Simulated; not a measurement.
**Will Li and Na mix in Li?**

Method: DFT PBE+D3(BJ), scalar-relativistic, plane waves, PAW. Run with 420 eV cutoff, 12×12×12 k-mesh, Gaussian smearing of 0.10 eV, no spin polarisation.

Starting point, cell and atoms relaxed:

```xyz
3
Lattice="3.3251 0.0000 0.0000 0.0000 3.3251 0.0000 -1.6625 -1.6625 4.9876" Properties=species:S:1:pos:R:3 pbc="T T T"
Li    0.0000    0.0000    0.0000
Li    0.0000    0.0000    3.3251
Li    1.6625    1.6625    1.6625
```

Na takes some of the 3 Li sites (atoms counted from 1 above); cell and atoms relax within the symmetry of each ordered start. Mixing energies are taken at zero smearing, per mixed site, over the two end members in this structure (Im-3m (229); 18.38 and 33.77 Å³/atom), which needn't be the usual structure of either.

At x = 0.333, 0.667 the lowest cell's proportions lie more than 10 % off the line between the end members, so it may have left the parent structure, and then its Ω doesn't describe the solid solution.

The lowest cell of each fraction:

```csv
x(Na),sites with Na,ΔH (meV/site)
0.333,1,36.4
0.667,1 2,36.3
```

Problem. Read these as a regular solution, ΔH = Ω x(1 − x). What Ω does each fraction give, and does one Ω describe them?

Solution.
```csv
x(Na),x(1 − x),Ω (meV),ideal entropy (k_B/site)
0.333,0.2222,164,0.637
0.667,0.2222,163,0.637
```

A least-squares fit gives Ω = 164 meV. The values lie close, but as not every cell need have kept the parent structure, that doesn't show that one Ω describes the solid solution.

Problem. What does that say about mixing at finite temperature?

Solution. Ω > 0 means a miscibility gap at low temperature. With ideal entropy the free energy Ωx(1 − x) + k_BT[x ln x + (1 − x) ln(1 − x)] loses its double well at T_c = Ω/2k_B = 950 K. At 1000 K the spinodal, x(1 − x) = k_BT/2Ω, has no solution, so the solution is stable at all fractions. The end members differ by 22.5 % in mean lattice spacing, so strain energy is a likely large part of Ω. The estimate takes small ordered cells for a random alloy and leaves out vibrations, short-range order, melting and other structures, so it gives a scale, not a phase diagram.

Cost: 4 runs of about 2.8 core-minutes in all, on Intel Xeon 6975P-C (Granite Rapids) (shared hosts).